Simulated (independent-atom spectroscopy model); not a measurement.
# Microprobe k-ratios of Sc₃IrC₄

Material: Sc₃IrC₄, density 6.732 g/cm³ (from a cell in the Crystallography Open Database). Simulated microprobe data: single-scattering Monte Carlo (8000 tracks, Dirac elastic cross sections, Joy-Luo stopping), k-ratios against notional pure-element standards, absorption on the way out, no fluorescence or Coster-Kronig feeding. H to Be give no line. Absorption of lines under 1 keV comes from tables that are poor there, so their k-ratios are uncertain by tens of per cent; lines near an edge of the matrix are ill-defined too.

Input settings:

```yaml
task: "epma"
elements: ["Sc", "Ir", "C"]
counts: [3, 1, 4]
density: 6.732   # g/cm^3
beam_energy: 15.0   # keV
take_off_angle: 40   # deg
```

Beam 15 keV at normal incidence, take-off angle 40°.

```
 line  mass share (%)  k-ratio  k / mass fraction  escaping fraction  mean depth (nm)
Sc Kα            36.0    0.352               0.98               0.88              230
Ir Mα            51.2    0.447               0.87               0.79              260
 C Kα            12.8   0.0667               0.52               0.17              290
```

Run: 0.55 s of CPU time on 1 thread of Intel(R) Xeon(R) Processor @ 2.60GHz (shared host), peak memory 0.87 GiB. The time includes the standards where they had not yet been cached.
